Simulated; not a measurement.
Be$_{12}$W (space group I4/mmm)

```
Be12W
1.0
   -2.09191     3.58496     3.58529
    2.09191    -3.58496     3.58529
    2.09191     3.58496    -3.58529
Be W
12 1
Direct
  0.35071   0.00000   0.35071
  0.64929   0.00000   0.64929
  0.50000   0.00000   0.00000
  0.00000   0.00000   0.50000
  0.64927   0.64927   0.00000
  0.35073   0.35073   0.00000
  0.78961   0.50000   0.28961
  0.21039   0.50000   0.71039
  0.00000   0.50000   0.00000
  0.50000   0.50000   0.50000
  0.78930   0.28930   0.50000
  0.21070   0.71070   0.50000
  0.00000   0.00000   0.00000
```

The volume is varied about the relaxed value V₀ at fixed cell shape. The atoms relax within the cell's symmetry.

These are PBEsol (plane waves to 420 eV, PAW, scalar-relativistic) values and carry that method's errors. k mesh 10×10×10 (Γ-centred), Fermi-Dirac smearing 0.05 eV. The energy includes the smearing's −TS. Compression counts positive. With the shape held, the modulus is that of even scaling; a crystal free to change shape is softer. Be12W is run without spin polarisation. Be12W was relaxed with its symmetry unable to fall. Spin-orbit coupling is left out, though W is heavy. The relaxation of Be12W began in C2/m and ended in this group. This structure of Be12W comes from the Materials Project and wasn't matched to a measured cell, so whether it has been observed is unchecked. The zero of ΔE is the relaxed starting cell. The last digit holds for this mesh only.

```json
[
 {"V (Å³/atom)": "7.777", "ΔE (meV/atom)": "15.1"},
 {"V (Å³/atom)": "7.859", "ΔE (meV/atom)": "withheld"},
 {"V (Å³/atom)": "7.942", "ΔE (meV/atom)": "6.5"},
 {"V (Å³/atom)": "8.025", "ΔE (meV/atom)": "3.6"},
 {"V (Å³/atom)": "8.108", "ΔE (meV/atom)": "1.6"},
 {"V (Å³/atom)": "8.190", "ΔE (meV/atom)": "0.4"},
 {"V (Å³/atom)": "8.273", "ΔE (meV/atom)": "0.0"},
 {"V (Å³/atom)": "8.356", "ΔE (meV/atom)": "0.4"},
 {"V (Å³/atom)": "8.439", "ΔE (meV/atom)": "1.5"},
 {"V (Å³/atom)": "8.521", "ΔE (meV/atom)": "3.3"},
 {"V (Å³/atom)": "8.604", "ΔE (meV/atom)": "5.8"},
 {"V (Å³/atom)": "8.687", "ΔE (meV/atom)": "8.9"},
 {"V (Å³/atom)": "8.769", "ΔE (meV/atom)": "12.6"}
]
```

**Question.** Fit a third-order Birch-Murnaghan form (E₀, V₀, B₀, B₀′ free) to the given rows and predict ΔE at V = 7.859.

**Answer.** Least squares on the 12 given rows: ΔE = E₀ + (9V₀B₀/16)·y²·[2 + (B₀′ − 4)y], y = (V₀/V)^(2/3) − 1, with V₀ = 8.273 Å³/atom, B₀ = 148.1 GPa (160.2 GPa = 1 eV/Å³; the term in eV is multiplied by 1000), B₀′ = 3.58, E₀ = 0.01 meV/atom; root-mean-square residual 0.01 meV/atom. At 7.859 the fit gives 10.4 meV/atom; the calculation gives 10.3 meV/atom, so the two agree within the rounding of the last digit. For the pressure the fit gives 8.3 GPa against the computed 8.3 GPa.

(Under strain, the slope of the energy per volume gives the stress and its curvature an elastic modulus.)
